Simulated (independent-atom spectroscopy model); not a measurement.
X-ray reflectivity of GaP / AlAs / MgO / SiO₂

Simulated: specular X-ray reflectivity by Parratt recursion with Névot-Croce roughness and Henke factors; no beam divergence or background; θ is the grazing angle of incidence, not 2θ. Photon energy 6930.3 eV; layers from the top.

| layer | density (g/cm³) | thickness (nm) | roughness of its top (nm) |
| --- | --- | --- | --- |
| GaP | 3.97 | 3.19 | 0.99 |
| AlAs | 3.35 | 10.4 | 0.13 |
| MgO | 3.09 | 27.8 | 0.39 |
| SiO₂ | 2.2 | substrate | 0.8 |

| θ (°) | log₁₀ R |
| --- | --- |
| 0.08 | -0.01 |
| 0.11 | -0.01 |
| 0.14 | -0.02 |
| 0.17 | -0.02 |
| 0.2 | -0.03 |
| 0.23 | -0.04 |
| 0.26 | -0.06 |
| 0.29 | -0.13 |
| 0.32 | -1.23 |
| 0.35 | -0.85 |
| 0.38 | -1.56 |
| 0.41 | -1.29 |
| 0.44 | -1.45 |
| 0.47 | -1.97 |
| 0.5 | -1.81 |
| 0.53 | -1.84 |
| 0.56 | -2.29 |
| 0.59 | -2.38 |
| 0.62 | -2.19 |
| 0.65 | -2.38 |
| 0.68 | -2.75 |
| 0.71 | -2.60 |
| 0.74 | -2.52 |
| 0.77 | -2.76 |
| 0.8 | -3.08 |
| 0.83 | -2.94 |
| 0.86 | -2.91 |
| 0.89 | -3.19 |
| 0.92 | -3.54 |
| 0.95 | -3.35 |
| 0.98 | -3.31 |
| 1.01 | -3.60 |
| 1.04 | -3.91 |
| 1.07 | -3.68 |
| 1.1 | -3.63 |
| 1.13 | -3.91 |
| 1.16 | -4.28 |
| 1.19 | -4.11 |
| 1.22 | -4.04 |
| 1.25 | -4.33 |
| 1.28 | -4.94 |
| 1.31 | -4.78 |
| 1.34 | -4.62 |
| 1.37 | -4.91 |
| 1.4 | -5.85 |
| 1.43 | -5.39 |
| 1.46 | -5.11 |
| 1.49 | -5.35 |
| 1.52 | -6.36 |
| 1.55 | -6.31 |

The reflectivity stays below one half from 0.32° on. Away from its ends the grid shows 12 minima deeper than 0.02 in log₁₀ R, and log₁₀ R is -6.3 at 1.55°.
